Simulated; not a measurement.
La$_{2}$C:
```
CELL_PARAMETERS angstrom
      1.83201     1.05771     6.85224
     -1.83201     1.05771     6.85224
      0.00000    -2.11543     6.85224
ATOMIC_POSITIONS crystal
  La 0.73666 0.73666 0.73666
  La 0.26334 0.26334 0.26334
  C  0.00000 0.00000 0.00000
```

Relaxed with PBEsol.

Q: Decompose the optical modes at the zone centre into irreducible representations, and say which are infrared and Raman allowed.

A: Point group -3m: Γ_opt = A1g + A2u + Eg + Eu. Infrared: A2u, Eu. Raman: A1g, Eg.

Q: Assign frequencies (DFPT, DFT-PBEsol with PAW potentials).

A: Eg 90, A1g 166, A2u 349, Eu 355 cm⁻¹.

Space group R-3m. The start of the workflow was typed in or built on a structure type; neither database checked (COD, Materials Project) lists it. Whether it is the stable phase at ambient conditions was not checked. The cell was relaxed with PBEsol under the symmetry of its start; whether a distortion lowers the energy is not shown. The volume moved by -20 % from the start of the relaxation. As this level gives no gap, phonon frequencies hold no LO–TO term and depend on the k-mesh and smearing (Fermi–Dirac, 0.1 eV here). Scalar-relativistic: spin–orbit coupling is off unless named, which matters more the heavier the elements.

Potentials: the earlier of the program's two PAW sets. The files were generated under PBE; for other functionals the program regenerates the frozen cores, and for LDA and PBEsol the local potential too.
